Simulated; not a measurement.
An input:

Input:
```yaml
crystal:
  lattice:
    - [-1.9749335503, 1.9749335503, 4.7412067232]
    - [1.9749335503, -1.9749335503, 4.7412067232]
    - [1.9749335503, 1.9749335503, -4.7412067232]
  atoms:
    - { symbol: Y, position: [0.0, 0.0, 0.0] }
    - { symbol: Si, position: [0.6282203133, 0.6282203133, 0.0] }
    - { symbol: Si, position: [0.3717796867, 0.3717796867, 0.0] }
    - { symbol: Ni, position: [0.25, 0.75, 0.5] }
    - { symbol: Ni, position: [0.75, 0.25, 0.5] }
kpoints:
  mp_grid: { grid: [15, 15, 15] }
hamiltonian:
  xc: r2scan
  pseudopotentials: { kind: paw }
scf:
  occupations: { method: gaussian, width: 0.05 }
relax:
  f_tol: 0.01
  max_steps: 60
  cell: { stress_tol: 0.015 }
output: { eigenvalues: true }
```

Problem. How many symmetry operations and irreducible k-points will the run report?

Solution. 16 operations, 288 of 3375 k-points.

Problem. With a cutoff of 500 eV, how many plane waves at Γ?

Solution. 1865.

It took about 6 core-minutes (a rough figure) on shared server cores.

Space group I4/mmm. The first step of the workflow began from a Materials Project structure, measured or hypothetical; the Crystallography Open Database files this formula in space group No. 139, but the cells were not matched. Its standing as an ambient phase is unchecked. The cell was relaxed with r²SCAN under the symmetry of its start; its stability against distortions is not shown here. The run is not spin-polarised.

Potentials: the later of the program's two PAW sets.

The program is a plane-wave DFT code.
